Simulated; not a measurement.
Rb₂NaInCl₆ in space group Fm-3m (No. 225; Rb on 8c, Na on 4b, In on 4a, Cl on 24e) under volume change, the unnamed program at the r²SCAN level (PAW), atoms relaxed in a fixed cubic cell at each volume.

```json
[
 {"V (Å³/atom)": "25.891", "E − E(relaxed) (meV/atom)": "20.6", "P (GPa)": "2.87", "gap on the k-mesh (eV)": "4.05"},
 {"V (Å³/atom)": "26.744", "E − E(relaxed) (meV/atom)": "8.5", "P (GPa)": "1.72", "gap on the k-mesh (eV)": "3.96"},
 {"V (Å³/atom)": "27.598", "E − E(relaxed) (meV/atom)": "2.0", "P (GPa)": "0.77", "gap on the k-mesh (eV)": "3.88"},
 {"V (Å³/atom)": "28.451", "E − E(relaxed) (meV/atom)": "0.0", "P (GPa)": "-0.01", "gap on the k-mesh (eV)": "3.80"},
 {"V (Å³/atom)": "29.305", "E − E(relaxed) (meV/atom)": "1.8", "P (GPa)": "-0.64", "gap on the k-mesh (eV)": "3.74"},
 {"V (Å³/atom)": "30.159", "E − E(relaxed) (meV/atom)": "?", "P (GPa)": "?", "gap on the k-mesh (eV)": "?"},
 {"V (Å³/atom)": "31.012", "E − E(relaxed) (meV/atom)": "?", "P (GPa)": "?", "gap on the k-mesh (eV)": "?"}
]
```

**Question.** Some entries are withheld; supply them.

**Answer.** 
- 31.012, E − E(relaxed) (meV/atom): 13.9
- 31.012, P (GPa): -1.59
- 31.012, gap on the k-mesh (eV): 3.63
- 30.159, E − E(relaxed) (meV/atom): 6.6
- 30.159, P (GPa): -1.16
- 30.159, gap on the k-mesh (eV): 3.68

**Question.** What does a third-order Birch–Murnaghan fit give for V₀, B₀ and B′?

**Answer.** V₀ = 28.44 Å³/atom, B₀ = 23.4 GPa, B′ = 5.6.

**Question.** How does the gap respond to pressure near equilibrium?

**Answer.** dE_g/d ln V ≈ -2.3 eV, so dE_g/dP = −(dE_g/d ln V)/B₀ ≈ 97 meV/GPa (for the gap sampled on this mesh).

The first step of the workflow began from a Materials Project structure, measured or hypothetical; the Crystallography Open Database copy checked does not list it. Whether it is the stable phase at ambient conditions was not checked. Symmetry was held in the r²SCAN relaxation; its stability against distortions is not shown here. Scalar-relativistic: spin–orbit coupling is off unless named, which matters more the heavier the elements.

Potentials: the later of the program's two PAW sets.
